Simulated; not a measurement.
BaMgF$_{4}$ in space group Cmc2_1 (No. 36; Pearson symbol oS24) under volume change, PBEsol in a plane-wave PAW code, shape and atoms relaxed at each volume.

```csv
V (Å³/atom),E − E(relaxed) (meV/atom),P (GPa),gap on the k-mesh (eV)
13.165,23.0,5.91,7.46
13.599,___,___,___
14.033,2.4,1.87,7.19
14.467,0.0,0.00,6.99
14.901,2.2,-1.63,6.81
15.335,___,___,___
15.769,18.6,-4.29,6.51
```

Problem. Some entries are withheld; supply them.

Solution. 
- 15.335, E − E(relaxed) (meV/atom): 8.6
- 15.335, P (GPa): -3.06
- 15.335, gap on the k-mesh (eV): 6.65
- 13.599, E − E(relaxed) (meV/atom): 9.9
- 13.599, P (GPa): 3.79
- 13.599, gap on the k-mesh (eV): 7.33

Problem. What does a third-order Birch–Murnaghan fit give for V₀, B₀ and B′?

Solution. V₀ = 14.47 Å³/atom, B₀ = 56.2 GPa, B′ = 2.4.

Problem. How does the gap respond to pressure on average, taking one straight line in ln V through all seven volumes and B₀ from the fit?

Solution. dE_g/d ln V ≈ -5.5 eV, so dE_g/dP = −(dE_g/d ln V)/B₀ ≈ 98 meV/GPa (for the gap sampled on this mesh).

The first step of the workflow began from a Materials Project structure, measured or hypothetical; the Crystallography Open Database files this formula in space group No. 36, but the cells were not matched. Whether it is the stable phase at ambient conditions was not checked. The cell was relaxed with PBEsol under the symmetry of its start; its stability against distortions is not shown here. Scalar-relativistic: spin–orbit coupling is off unless named, which matters more the heavier the elements.

Potentials: the earlier of the program's two PAW sets. The files were generated under PBE; for other functionals the program regenerates the frozen cores, and for LDA and PBEsol the local potential too.
